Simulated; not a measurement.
KNbO₃:
```
CELL_PARAMETERS angstrom
      3.97535     0.00000     0.00000
      0.00000     3.97535     0.00000
      0.00000     0.00000     4.10736
ATOMIC_POSITIONS crystal
  Nb 0.50000 0.50000 0.45237
  K  0.00000 0.00000 0.93524
  O  0.50000 0.50000 0.90161
  O  0.50000 0.00000 0.40839
  O  0.00000 0.50000 0.40839
```

Relaxed with r²SCAN.

Q: Give the Bader charges and basin volumes of the independent atoms, plane-wave PAW r²SCAN.

A: 

```tsv
atom	Bader charge (e)	Bader volume (Å³)
Nb1	+2.86	9.1
K2	+0.84	15.8
O3	-1.20	13.4
O4	-1.25	13.3
```

Space group P4mm. This is a known high-temperature phase of the composition, computed here at zero pressure and temperature. The cell was relaxed with r²SCAN under the symmetry of its start. At this level the phase is dynamically unstable (imaginary phonons). The run is not spin-polarised.

Potentials: the later of the program's two PAW sets.
